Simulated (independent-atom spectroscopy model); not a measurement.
## GdSi₃Ni₈: electron backscattering and penetration

Material: GdSi₃Ni₈, density 8.168 g/cm³ (from a DFT-relaxed cell). Monte Carlo simulation with 6000 electron tracks, free-atom Dirac elastic cross sections and the Joy-Luo stopping power; no straggling, secondaries or channelling.

Input settings:

```yaml
task: "sem"
elements: ["Gd", "Si", "Ni"]
counts: [1, 3, 8]
density: 8.168   # g/cm^3
beam_energy: [5, 7, 10]   # keV
tilt: 45   # deg
```

Beam tilt 45° from the normal.

| beam (keV) | backscatter coefficient | mean exit energy / beam energy | depth holding 99 % of tracks (nm) | median deposition depth (nm) | radius holding 90 % of exits (nm) |
| --- | --- | --- | --- | --- | --- |
| 5 | 0.42 | 0.73 | 110 | 30 | 65 |
| 7 | 0.42 | 0.73 | 180 | 51 | 110 |
| 10 | 0.41 | 0.74 | 330 | 94 | 200 |

Run: 0.68 s of CPU time on 1 thread of Intel(R) Xeon(R) Processor @ 2.60GHz (shared host), peak memory 0.87 GiB.
